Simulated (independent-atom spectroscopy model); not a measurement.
# EuMg₃: electron backscattering and penetration

Material: EuMg₃, density 3.553 g/cm³ (from a DFT-relaxed cell). Monte Carlo simulation with 6000 electron tracks, free-atom Dirac elastic cross sections and the Joy-Luo stopping power; no straggling, secondaries or channelling.

Input settings:

```yaml
task: "sem"
elements: ["Eu", "Mg"]
counts: [1, 3]
density: 3.553   # g/cm^3
beam_energy: [2, 5, 50]   # keV
tilt: 30   # deg
```

Beam tilt 30° from the normal.

```
beam (keV)  backscatter coefficient  mean exit energy / beam energy  depth holding 99 % of tracks (nm)  median deposition depth (nm)  radius holding 90 % of exits (nm)
         2                     0.34                            0.69                                 76                            21                                 39
         5                     0.37                            0.72                                290                            83                                150
        50                     0.41                            0.75                              12000                          3300                               6500
```

Run: 1.7 s of CPU time on 1 thread of Intel(R) Xeon(R) Processor @ 2.60GHz (shared host), peak memory 0.87 GiB.
